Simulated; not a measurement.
CrSnS$_{3}$:
```xyz
10
Lattice="6.2715 0.0000 0.0000 -3.1358 5.4313 0.0000 0.0000 0.0000 32.0000" Properties=species:S:1:pos:R:3 pbc="T T F"
Sn     0.0000     0.0000    17.3445
Sn     0.0000     0.0000    14.6555
Cr     0.0000     3.6209    16.0000
S      1.2365     2.1416    14.4900
S     -1.8993     3.2897    14.4900
S      3.7986     0.0000    14.4900
Cr     3.1358     1.8104    16.0000
S      1.8993     3.2897    17.5100
S     -1.2365     2.1416    17.5100
S      2.4729     0.0000    17.5100
```
The run is spin-polarised; directions of the spins, atom by atom: 0 0 ↑ 0 0 0 ↑ 0 0 0.
Free-standing layer in the xy plane with vacuum along z and no interaction between images.

Relaxed with PBE. Independent particles, no excitons; A = (ω/c) L ε₂ for a thin sheet at normal incidence, 0.1 eV broadening, 6×6×1 k-mesh. Convergence with the k-mesh was not tested, so narrow peaks and dips may partly come from the coarse mesh.

Problem. Tabulate the absorbance from DFT-PBE with PAW potentials.

Solution. 

| E (eV) | A xx (%) |
|---|---|
| 0.2 | 0.0 |
| 0.4 | 0.0 |
| 0.6 | 0.0 |
| 0.8 | 0.7 |
| 1.0 | 3.4 |
| 1.2 | 1.6 |
| 1.4 | 1.4 |
| 1.6 | 3.7 |
| 1.8 | 6.0 |
| 2.0 | 13.9 |
| 2.2 | 8.5 |
| 2.4 | 7.4 |
| 2.6 | 10.7 |
| 2.8 | 13.1 |
| 3.0 | 15.6 |
| 3.2 | 11.8 |
| 3.4 | 8.6 |
| 3.6 | 10.9 |
| 3.8 | 14.4 |
| 4.0 | 20.0 |
| 4.2 | 13.2 |
| 4.4 | 15.3 |
| 4.6 | 15.7 |
| 4.8 | 14.5 |
| 5.0 | 11.3 |
| 5.2 | 11.9 |
| 5.4 | 10.6 |
| 5.6 | 12.0 |
| 5.8 | 11.7 |
| 6.0 | 18.0 |
| 6.2 | 18.2 |
| 6.4 | 14.5 |
| 6.6 | 13.3 |
| 6.8 | 10.6 |
| 7.0 | 9.4 |
| 7.2 | 10.2 |
| 7.4 | 10.0 |
| 7.6 | 9.9 |
| 7.8 | 8.1 |
| 8.0 | 8.1 |

Space group P-31m (CrSiTe3-type). The layer was typed in or built on a layer type; whether it exists free-standing was not checked. The cell was relaxed with PBE under the symmetry of its start; its stability against distortions is not shown here. The final state is ferromagnetic, chosen from 4 collinear starts compared on coarse meshes (ties went to the first, and starts can fall back to one state), not a proven ground state. No Hubbard U is applied. Scalar-relativistic: spin–orbit coupling is off unless named, which matters more the heavier the elements.

Potentials: the later of the program's two PAW sets.
